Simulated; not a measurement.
## TiHO2: settings compared

Run with:

```bash
dft run input.yaml --threads 1 --pin off --max-ram 2560MiB --backend cpu --events-out ev --progress --plain --runs-dir out
```

Input:

```yaml
crystal:
  lattice:
    - [3.14878829, 0.0, 0.0]
    - [1.57439414, -6.43649397, 0.0]
    - [0.0, 0.0, -3.98229166]
  atoms:
    - { symbol: H, position: [0.0, 0.0, 0.0] }
    - { symbol: H, position: [0.0, 0.0, 0.5] }
    - { symbol: Ti, position: [0.325, 0.35, 0.75], spin: 0.7 }
    - { symbol: Ti, position: [0.675, 0.65, 0.25], spin: 0.7 }
    - { symbol: O, position: [0.706, 0.588, 0.75] }
    - { symbol: O, position: [0.294, 0.412, 0.25] }
    - { symbol: O, position: [0.925, 0.15, 0.75] }
    - { symbol: O, position: [0.075, 0.85, 0.25] }
kpoints:
  mp_grid: { grid: [6, 6, 5], shift: [0, 0, 0] }
magnetization:
  spin_polarized: true
scf:
  occupations: { method: fermi_dirac }
hamiltonian:
  pseudopotentials: { kind: paw }
  xc: r2scan
basis:
  ecutwfc: 500
output:
  forces: true
  stress: true
  eigenvalues: true
```

Origin of the cell: a known structure type with other elements, at an estimated volume, so it need not be a known compound.

The smearing width isn't typed, so it takes its default of 0.1 eV.

Output of this run (shortened):

```
SCF iter   1: F=—  HF=-7323.486757 eV  Δρ=4.05e-2  dr2=1.02e1  dr2_τ=1.06e-1  dr2_m=7.24e-2  M=1.626 μB ∫|m|=1.654 μB
SCF iter   2: F=—  HF=-7323.024476 eV  Δρ=2.97e-2  dr2=6.61e0  dr2_τ=1.65e-2  dr2_m=3.23e-2  M=1.934 μB ∫|m|=1.944 μB  κ⁻¹=1.0e0(r=1)
SCF iter   3: F=—  HF=-7321.966727 eV  Δρ=1.90e-2  dr2=2.13e0  dr2_τ=9.80e-3  dr2_m=8.73e-2  M=2.000 μB ∫|m|=2.045 μB  κ⁻¹=6.7e-2(r=2)
SCF iter   4: F=—  HF=-7321.738151 eV  Δρ=1.20e-2  dr2=9.42e-1  dr2_τ=5.94e-3  dr2_m=1.89e-2  M=2.000 μB ∫|m|=2.070 μB  κ⁻¹=5.7e-2(r=3)
SCF iter   5: F=—  HF=-7321.664905 eV  Δρ=9.63e-3  dr2=4.11e-1  dr2_τ=4.16e-3  dr2_m=5.87e-4  M=2.000 μB ∫|m|=2.107 μB  κ⁻¹=9.5e-3(r=4)
[… 10 lines left out …]
SCF iter  16: F=—  HF=-7321.780742 eV  Δρ=2.41e-5  dr2=1.66e-6  dr2_τ=2.25e-8  dr2_m=2.15e-9  M=1.999 μB ∫|m|=2.078 μB  κ⁻¹=7.9e-6(r=8)
SCF iter  17: F=—  HF=-7321.780743 eV  Δρ=1.25e-5  dr2=5.44e-7  dr2_τ=3.39e-9  dr2_m=6.18e-9  M=1.999 μB ∫|m|=2.078 μB  κ⁻¹=2.2e-5(r=8)
SCF iter  18: F=—  HF=-7321.780743 eV  Δρ=6.04e-6  dr2=5.66e-8  dr2_τ=2.11e-9  dr2_m=8.49e-10  M=1.999 μB ∫|m|=2.078 μB  κ⁻¹=1.1e-5(r=8)
SCF iter  19: F=—  HF=-7321.780744 eV  Δρ=4.82e-6  dr2=3.41e-8  dr2_τ=1.02e-9  dr2_m=8.04e-10  M=1.999 μB ∫|m|=2.078 μB  κ⁻¹=7.2e-6(r=8)
SCF iter  20: F=-7321.780744 eV  HF=-7321.780744 eV  Δρ=2.64e-6  dr2=1.27e-8  dr2_τ=1.81e-10  dr2_m=7.03e-10  M=1.999 μB ∫|m|=2.078 μB
SCF 1 converged in 20 iterations: F = -7321.780744 eV  dr2 = 1.27e-8
this state was not tested for a lower state beside it, because the mixer in use, unlike msr1, does not test its closes by its own steps (another_mixer; see scf.mixing.algorithm and scf.lower_state_search)
SCF converged after 20 iterations
Magnetization: 1.9993 μB (25.9997 up, 24.0003 down)
Absolute magnetization: 2.0777 μB (∫|ρ↑−ρ↓|, with the PAW one-centre terms)
Spin contamination: 0.0102 ħ² per cell (⟨S²⟩ above its minimum at these occupations)
Per-site moments (μB) at R_I (Å): [(0.012524, 0.572069), (0.012524, 0.572069), (0.699234, 0.837681), (0.699234, 0.837681), (-0.008103, 0.837681), (-0.008103, 0.837681), (-0.001376, 0.572069), (-0.001376, 0.572069)]
Free energy (F): -7321.780744 eV
Harris-Foulkes:  -7321.780744 eV  (|F-HF|=5.82e-11)
Internal energy: -7321.676212 eV  (E = F + TS)
E sigma→0 (E₀):  -7321.728478 eV
Entropy (-TS):   -0.104532 eV (-13.066 meV/atom)
Fermi energy:    9.302403 eV
--- Per-component energies (eV) ---
  E_band       = -531.642540
  E_kinetic    = 1265.999245
  E_local      = -4083.961962  (includes V_loc(G=0)·N_el)
  E_nonlocal   = 204.953052
  E_hartree    = 1625.834021
  E_xc         = -495.776048
  E_vxc        = -712.308494  (∫ρ·V_xc dr)
  E_paw        = -2752.244458  (= ΣΔE_a)
  E_vpaw       = -505.363222  (= ΣTr[D̂ρ^β])
  E_aug_tail   = 0.003798  (compensation charges beyond the density's cutoff)
  E_vtau       = 47.364559  (kinetic-family band-sum trace: ∫τ·v_τ [+ j·A + Jᵃ·Aᵃ] dr)
  E_ewald      = -3085.849182
  E_core_change = -0.634678  (= ΣΔE_core)
[… 7 lines left out …]
  atom   4  Ti     0.000000     1.595687     0.000000
  atom   5  O      0.000000     0.167795     0.000000
  atom   6  O     -0.000000    -0.167795     0.000000
  atom   7  O      0.000000     3.798891     0.000000
  atom   8  O     -0.000000    -3.798891     0.000000
  max |Σ_I F_I| component: 0.0 eV/Å
--- Stress (GPa, compression-positive) ---
       -4.715734      -0.000000       0.000000
       -0.000000     -15.711016       0.000000
        0.000000       0.000000     -23.283646
  P = ⅓ Tr σ = -14.5701 GPa (-145.701 kbar)
```

The same input was run again with these changes:

1. `magnetization` { spin_polarized: true } → { spin_polarized: true } (starts: ferro); typed moments: H1 1, H2 2, Ti3 0.7, Ti4 0.7, O5 3, O6 3, O7 3, O8 1
2. `accuracy` default → high
3. `hamiltonian.hubbard` default → { sites: [{ species: Ti, l: d, u_eff: 4.0 }], double_counting: amf }
4. `scf.occupations` { method: fermi_dirac } → { method: fixed }; `scf.max_iter` default → 100

```json
{"run": "base", "end": "converged", "SCF iterations": "20", "P (GPa)": "-14.57", "max force component (eV/Å)": "3.799", "moment (μB)": "2.00", "ΔE(σ→0) (meV/atom)": "0"}
{"run": "1", "end": "converged", "SCF iterations": "30", "P (GPa)": "-14.57", "max force component (eV/Å)": "3.799", "moment (μB)": "2.00", "ΔE(σ→0) (meV/atom)": "0.00"}
{"run": "2", "end": "converged", "SCF iterations": "25", "P (GPa)": "-14.57", "max force component (eV/Å)": "3.799", "moment (μB)": "2.00", "ΔE(σ→0) (meV/atom)": "0.00"}
{"run": "3", "end": "cut by time", "SCF iterations": "45", "P (GPa)": "–", "max force component (eV/Å)": "–", "moment (μB)": "–", "ΔE(σ→0) (meV/atom)": "–"}
{"run": "4", "end": "input refused", "SCF iterations": "0", "P (GPa)": "–", "max force component (eV/Å)": "–", "moment (μB)": "–", "ΔE(σ→0) (meV/atom)": "–"}
```

Energies are compared only where functional, datasets, charge and starting cell are the same.

Caveats of the base run: one start, so the magnetic state may not be the lowest; the k mesh is coarse if the cell is a metal.

Run 1: typed moments were cut to what the open shells hold.

The base run took 52 s of wall time on 1 CPU thread(s) of a shared host, from the program's own first density.
